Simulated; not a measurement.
**Is this BRu2 stable against decomposition?**

The calculation used an electronic-structure code, DFT PBE, scalar-relativistic, plane waves, PAW. All cells share a 420 eV cutoff and Γ-centred k meshes spaced about 0.3 Å⁻¹ or finer (0.25 for metals, 2π included). No spin polarisation.

Formation energies are uncorrected and refer to the elements' standard structures at the same level.

All energies are static (0 K, no zero-point motion). For metals, differences of a few meV/atom aren't resolved.

The competitors are the elements and 4 reference phases of this chemical system (from databases or known types: B2Ru, B3Ru2, B3Ru7, B8Ru11), relaxed at the same level; other known phases may be missing.

The candidate was reached from: a cell proposed by chemical analogy.

```xyz
6
Lattice="2.8330 0.0000 0.0000 -1.4165 2.4534 0.0000 0.0000 0.0000 9.8939" Properties=species:S:1:pos:R:3 pbc="T T T"
B     0.0000    1.6356    7.4204
B     1.4165    0.8178    2.4735
Ru    1.4165    0.8178    6.0157
Ru    1.4165    0.8178    8.8252
Ru    0.0000    1.6356    3.8782
Ru    0.0000    1.6356    1.0687
```

Problem. Is it stable, and against what?

Solution. Not stable. Its formation energy is -0.161 eV/atom. The lowest competing mixture at this composition is this:

```
phase         space group   source  share of atoms  ΔE_f (eV/atom)
   Ru                   -  element          0.4444           0.000
B3Ru2  P6_3/mmc (No. 194)      COD          0.5556          -0.330
```

The mixture lies at -0.183 eV/atom, and the candidate lies 22 meV/atom above it (23 meV/atom from unrounded values). The candidate matches no cell in the subsets of the Crystallography Open Database and the Materials Project at hand. Such a margin is small enough for a metastable phase. Phonons aren't part of this comparison. It has the 2H molybdenite type.
